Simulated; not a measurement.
RbLaS₂:
```cif
data_La3Rb3S6
_chemical_formula_sum 'Rb3 La3 S6'
_space_group_name_H-M_alt 'R-3m :H'
_space_group_IT_number 166
_space_group_name_Hall '-R 3 2"'
_cell_length_a 4.31766
_cell_length_b 4.31766
_cell_length_c 22.96615
_cell_angle_alpha 90.000
_cell_angle_beta 90.000
_cell_angle_gamma 120.000
loop_
_atom_site_label
_atom_site_type_symbol
_atom_site_symmetry_multiplicity
_atom_site_Wyckoff_symbol
_atom_site_fract_x
_atom_site_fract_y
_atom_site_fract_z
_atom_site_occupancy
Rb1 Rb 3 a 0.00000 0.00000 0.00000 1
La1 La 3 b 0.00000 0.00000 0.50000 1
S1 S 6 c 0.00000 0.00000 0.23307 1
```
(The calculation used a cell of 4 atoms; values per cell refer to that cell.)

Relaxed at zero pressure with plane-wave PAW r²SCAN.

**Question.** The volume is lowered by 6 % and shape and atoms relax at that volume. What pressure results, and how do the axes share the change?

**Answer.** 2.8 GPa; a -1.8 %, b -1.8 %, c -2.6 %; the energy rises by 15 meV/atom.

**Question.** The gap sampled on the k-mesh is 3.00 eV before. And after?

**Answer.** 2.90 eV.

**Question.** Give the new structure.

**Answer.** 
Space group R-3m, hexagonal axes (No. 166); a = 4.241 Å, b = 4.241 Å, c = 22.380 Å, α = 90.00°, β = 90.00°, γ = 120.00°

```json
[
 {"atom": "Rb", "site": "3a", "symmetry": "-3m", "x": "0.0000", "y": "0.0000", "z": "0.0000"},
 {"atom": "La", "site": "3b", "symmetry": "-3m", "x": "0.0000", "y": "0.0000", "z": "0.5000"},
 {"atom": "S", "site": "6c", "symmetry": "3m", "x": "0.0000", "y": "0.0000", "z": "0.2349"}
]
```

The phase is kept; no other phase was compared at this pressure.

The workflow started from a Materials Project entry (that database holds measured and hypothetical structures alike); the Crystallography Open Database files this formula in space group No. 166, but the cells were not matched. Its standing as an ambient phase is unchecked. The cell was relaxed with r²SCAN under the symmetry of its start; its stability against distortions is not shown here. Scalar-relativistic: spin–orbit coupling is off unless named, which matters more the heavier the elements.

Potentials: the later of the program's two PAW sets.
